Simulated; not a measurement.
AlN (rock salt, space group No. 225), the unnamed program at the PBE level (PAW): ε∞ = 5.19, cell volume 16.86 Å³. Infrared-active transverse modes:

```
ω_TO (cm⁻¹)  oscillator strength S_xx (e²/amu)
-----------  ---------------------------------
439.7                                   0.9710
```

Compute the static dielectric constant.

Each mode adds (4.921e7/V) S/ω²: 14.65. So ε0 = 19.8.

What LO frequency does the Lyddane–Sachs–Teller relation give?

ω_LO = ω_TO √(ε0/ε∞) = 860 cm⁻¹.

Space group Fm-3m (rock salt). This is a known high-pressure phase of the composition, computed here at zero pressure and temperature. The PBE relaxation kept the symmetry of its start; phonons on a q-mesh show no instability.

Potentials: the later of the program's two PAW sets.
